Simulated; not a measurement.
BaTiO$_{3}$ (P4mm), relaxed and computed with several functionals (plane waves, PAW).

| functional | a (Å) | c (Å) | V (Å³/atom) | gap (eV) | B₀ by P(V) fit (GPa) |
|---|---|---|---|---|---|
| PBE | 3.985 | 4.206 | 13.36 | 1.85 | 78.6 |
| LDA | 3.927 | 3.975 | 12.26 | 1.85 | 149 |
| HSE06 | 3.950 | 4.139 | 12.91 | 3.37 | 93.2 |
| r²SCAN | 3.973 | 4.112 | 12.98 | 2.23 | 111 |

B₀ is fitted over compressed and expanded cells with shape and atoms relaxed. With LDA the cells at 0.94 and 0.91 of the volume turn cubic, and with PBE c/a grows strongly on expansion, so B₀ blends changing structures and is only a rough guide to the tetragonal phase's own stiffness at its relaxed volume.

Unstable at this level: BaTiO3, P4mm (Ba on 1b, Ti on 1a, O on 2c, O on 1a) with LDA; BaTiO3, P4mm (Ba on 1b, Ti on 1a, O on 2c, O on 1a) with r²SCAN. All cells were relaxed under the symmetry of their starts (and spin orders); stability against distortions was not tested throughout. Rows with no word on spin ran without spin polarisation. Scalar-relativistic: spin–orbit coupling is off unless named, which matters more the heavier the elements.

Potentials: the earlier of the program's two PAW sets. The files were generated under PBE; for other functionals the program regenerates the frozen cores, and for LDA and PBEsol the local potential too.

The program is a plane-wave DFT code.
